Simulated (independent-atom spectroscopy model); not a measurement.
Simulated for a thin foil from relativistic binary-encounter-Bethe cross sections with tabulated yields, Coster-Kronig feeding and branching; no absorption or detector response. Only a fixed set of main lines is modelled (Kα, Kβ; from Sc Lℓ, Lη, Lα, Lβ1-4,6,15, Lγ1-3; from Gd Mα and Mβ, which are rough), and Siegbahn partners within 80 eV are merged at their weighted mean. Lines under 0.5 % are left out. Conditions: 200 keV beam, spectrum up to 20 keV.

Q: Every element of the compound shows at least one peak. Which elements are present, and in what ratio?

| energy (keV) | relative intensity |
| --- | --- |
| 0.348 | 9.6 |
| 0.353 | 4.7 |
| 0.396 | 10.5 |
| 0.400 | 5.3 |
| 0.468 | 2.9 |
| 0.615 | 1.3 |
| 0.704 | 12.2 |
| 0.718 | 3.5 |
| 0.792 | 0.69 |
| 3.335 | 1.1 |
| 3.768 | 30.0 |
| 4.029 | 13.5 |
| 4.089 | 100.0 |
| 4.101 | 5.5 |
| 4.302 | 4.0 |
| 4.460 | 12.8 |
| 4.572 | 1.8 |
| 4.829 | 1.2 |
| 6.400 | 16.6 |
| 7.058 | 2.2 |

In this model the signal per atom, relative to the largest, is 1.00 for the peak at 4.089, 0.993 for the peak at 6.400, 0.899 for the peak at 3.768.

A: Sc₆FeTe₂. Assignments: 0.348 Sc Lℓ, 0.353 Sc Lη, 0.396 Sc Lα1,2, 0.400 Sc Lβ1, 0.468 Sc Lβ3,4, 0.615 Fe Lℓ, 0.704 Fe Lα1,2, 0.718 Fe Lβ1, 0.792 Fe Lβ3,4, 3.335 Te Lℓ, 3.768 Te Lα1,2, 4.029 Te Lβ1, 4.089 Sc Kα1,2, 4.101 Te Lβ3,4, 4.302 Te Lβ2,15, 4.460 Sc Kβ1,3, 4.572 Te Lγ1, 4.829 Te Lγ2,3, 6.400 Fe Kα1,2, 7.058 Fe Kβ1,3. Intensity over signal per atom gives Sc 100.0/1.00 ≈ 100, Fe 16.6/0.993 ≈ 17, Te 30.0/0.899 ≈ 33, in the ratio 6 : 1 : 2.
